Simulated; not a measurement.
Input:

MgTe:
```
CELL_PARAMETERS angstrom
      2.11248     1.21964     3.44980
     -2.11248     1.21964     3.44980
      0.00000    -2.43928     3.44980
ATOMIC_POSITIONS crystal
  Mg 0.75003 0.75003 0.75003
  Te 0.24997 0.24997 0.24997
```

This is the PBE-relaxed structure. Cartesian axes are those of the cell as given.

Question: All from PBE in a plane-wave PAW code, unless another level is named. Give the hole effective mass.

Answer: 0.20, 0.70, 6.5 mₑ (principal values).

Question: What about the formation energy from the elements (no fitted shifts)?

Answer: -0.82 eV/atom.

Question: Give the band gap.

Answer: 0.44 eV (indirect).

Question: And the valence-band maximum?

Answer: off the standard path, at k = (0.070, 0.070, 0.141).

Question: Next, the conduction-band minimum?

Answer: at F (3 equivalent valleys).

Question: Give the weight of the valence-edge state by species (Voronoi cells).

Answer: Te 84 %, Mg 16 %.

Space group Fm-3m (rock salt). The cell is a constructed one: a structure type filled with these elements; the Crystallography Open Database copy checked does not list it. COD files the formula under space group No. 186, so this cell is another polymorph or a model. Its standing as an ambient phase is unchecked. Symmetry was held in the PBE relaxation; its stability against distortions is not shown here. Point labels and valley counts follow the cell and symmetry of the run, lower than the named group. The references are the lowest solids computed at this level, not always the standard phases. Spin–orbit coupling is left out wherever it is not named.

Potentials: the later of the program's two PAW sets.
